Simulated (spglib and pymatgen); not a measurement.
Space group Fm-3m (No. 225); a = 4.925 Å, b = 4.925 Å, c = 4.925 Å, α = 90.00°, β = 90.00°, γ = 90.00°

```json
[
 {"atom": "Tb", "site": "4b", "symmetry": "m-3m", "x": "0.5000", "y": "0.5000", "z": "0.5000"},
 {"atom": "N", "site": "4a", "symmetry": "m-3m", "x": "0.0000", "y": "0.0000", "z": "0.0000"}
]
```

The cell is strained by -3 % along [100]; perpendicular directions and fractional coordinates are kept.

Problem. Which space group has the crystal after this change?

Solution. Tetragonal, point group 4/mmm (order 16, from 48), Pearson symbol tI4. Sites in one of the equivalent settings:

Space group I4/mmm (No. 139); a = 3.4827 Å, b = 3.4827 Å, c = 4.7776 Å, α = 90.00°, β = 90.00°, γ = 90.00°

```tsv
atom	site	symmetry	x	y	z
Tb	2b	4/mmm	0.0000	0.0000	0.5000
N	2a	4/mmm	0.0000	0.0000	0.0000
```

Coordinates from mp-2117 of the Materials Project (computed, not measured). By spglib and pymatgen, symprec 0.01 Å.
